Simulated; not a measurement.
The relaxed structure here is a generated cell of TaAs: the first start was made by placing the elements on the sites of a structure type, and the end was not matched to a known phase here, so it may be hypothetical. Known forms of TaAs include space group No. 109.

A relaxed structure of TaAs. Level of theory: PBE (plane waves to 420 eV, PAW, scalar-relativistic).

```xyz
2
Lattice="3.4143 0.0000 0.0000 -1.7072 2.9569 0.0000 0.0000 0.0000 3.4836" Properties=species:S:1:pos:R:3 pbc="T T T"
Ta     0.0000     0.0000     1.7418
As     1.7072     0.9856     0.0000
```

Problem. Find the space group and the Wyckoff positions (tolerance 0.01 Å).

Solution. Space group P-6m2 (No. 187); a = 3.4143 Å, b = 3.4143 Å, c = 3.4836 Å, α = 90.00°, β = 90.00°, γ = 120.00°

| atom | site | symmetry | x | y | z |
|---|---|---|---|---|---|
| Ta | 1b | -6m2 | 0.0000 | 0.0000 | 0.5000 |
| As | 1e | -6m2 | 0.6667 | 0.3333 | 0.0000 |

This is the AFLOW prototype AB_hP2_187_d_a (B_h, as in WC).

Problem. Give the shortest distances between elements (the closest pairs, up to four, under 3.6 Å).

Solution. As–Ta 2.63 Å; As–As 3.41 Å; Ta–Ta 3.41 Å.

```yaml
volume_per_atom: 17.59 Å³
band_gap: no gap (metallic)
Density of states at the Fermi level: about 0.13 states/eV/atom (0.05 eV Fermi–Dirac broadening, 16×16×13 k-mesh)
```

No spin polarisation in the result.

It was reached from a disturbed copy of a R3m (No. 160) cell (AFLOW prototype AB_hR6_160_b_b (B13, as in NiS)), against which it lies -0.45 eV/atom.
